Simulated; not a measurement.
A starting guess for Al2Cu:

```
CELL_PARAMETERS angstrom
      0.00000     4.24000     4.29500
      2.48000     0.00000     4.29500
      2.48000     4.24000     0.00000
ATOMIC_POSITIONS crystal
  Cu 0.75000 0.75000 0.75000
  Cu 0.25000 0.25000 0.25000
  Al 0.16667 0.16667 0.83333
  Al 0.83333 0.83333 0.16667
  Al 0.33333 0.66667 0.33333
  Al 0.66667 0.33333 0.66667
```

### Question
What pressure and largest force component does PBE (plane waves, PAW) find here?

### Answer
-0.4 GPa and 0.38 eV/Å.

### Question
Cell and atoms are relaxed under the start's symmetry. What changes?

### Answer
The volume shrinks by 1.0 % and the energy changes by -11 meV/atom; space group I4/mcm (from Fmmm). Structure at the end of this first relaxation, on a 9×9×9 k-mesh:
```
CELL_PARAMETERS angstrom
      0.00000     4.29870     4.29888
      2.41956     0.00000     4.29888
      2.41956     4.29870     0.00000
ATOMIC_POSITIONS crystal
  Cu 0.75000 0.75000 0.75000
  Cu 0.25000 0.25000 0.25000
  Al 0.15795 0.15795 0.84205
  Al 0.84205 0.84205 0.15795
  Al 0.34204 0.65796 0.34204
  Al 0.65796 0.34204 0.65796
```

The cell was relaxed with PBE under the symmetry of its start. No spin polarisation was allowed.

Potentials: the earlier of the program's two PAW sets.
